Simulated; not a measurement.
Given:

Ag2O:
```cif
data_Ag4O2
_chemical_formula_sum 'Ag4 O2'
_space_group_name_H-M_alt 'Pn-3m :1'
_space_group_IT_number 224
_space_group_name_Hall 'P 4n 2 3 -1n'
_cell_length_a 4.79040
_cell_length_b 4.79040
_cell_length_c 4.79040
_cell_angle_alpha 90.000
_cell_angle_beta 90.000
_cell_angle_gamma 90.000
loop_
_atom_site_label
_atom_site_type_symbol
_atom_site_symmetry_multiplicity
_atom_site_Wyckoff_symbol
_atom_site_fract_x
_atom_site_fract_y
_atom_site_fract_z
_atom_site_occupancy
Ag1 Ag 4 c 0.75000 0.75000 0.75000 1
O1 O 2 a 0.00000 0.00000 0.00000 1
```

This is the HSE06-relaxed structure.

**Question.** All from DFT-HSE06 with PAW potentials, unless another level is named. Estimate the band gap.

**Answer.** 1.11 eV (direct).

**Question.** Next, the gap with spin–orbit coupling?

**Answer.** 0.96 eV (at the special points and the edges found without it).

**Question.** Predict the valence-band maximum.

**Answer.** at Γ.

Symmetry was held in the HSE06 relaxation. No spin polarisation was allowed. The hybrid was solved on a coarse mesh, the path and, where they were found, the r²SCAN edge points; its band edges are the extreme levels among these. Scalar-relativistic: spin–orbit coupling is off unless named, which matters more the heavier the elements.

Potentials: the later of the program's two PAW sets.
